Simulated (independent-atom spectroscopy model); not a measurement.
X-ray reflectivity of SiC / Al₂O₃

Model calculation of the specular X-ray reflectivity by Parratt recursion with Névot-Croce roughness and Henke factors; no beam divergence or background; θ is the grazing angle of incidence, not 2θ. Photon energy 6930.3 eV; layers from the top.

```
layer  density (g/cm³)  thickness (nm)  roughness of its top (nm)
  SiC             3.14            3.04                       0.57
Al₂O₃             3.95       substrate                       0.83
```

```
θ (°)  log₁₀ R
  0.1    -0.01
 0.15    -0.01
  0.2    -0.01
 0.25    -0.02
  0.3    -0.03
 0.35    -0.59
  0.4    -1.19
 0.45    -1.58
  0.5    -1.89
 0.55    -2.17
  0.6    -2.41
 0.65    -2.63
  0.7    -2.83
 0.75    -3.01
  0.8    -3.17
 0.85    -3.31
  0.9    -3.42
 0.95    -3.53
    1    -3.62
 1.05    -3.70
  1.1    -3.78
 1.15    -3.85
  1.2    -3.92
 1.25    -3.99
  1.3    -4.06
 1.35    -4.13
  1.4    -4.21
 1.45    -4.28
  1.5    -4.36
 1.55    -4.45
  1.6    -4.53
 1.65    -4.62
  1.7    -4.71
 1.75    -4.80
  1.8    -4.90
 1.85    -4.99
  1.9    -5.09
 1.95    -5.19
    2    -5.29
 2.05    -5.39
```

The reflectivity stays below one half from 0.35° on. Away from its ends the grid shows no minima deeper than 0.02 in log₁₀ R, and log₁₀ R is -5.4 at 2.05°.
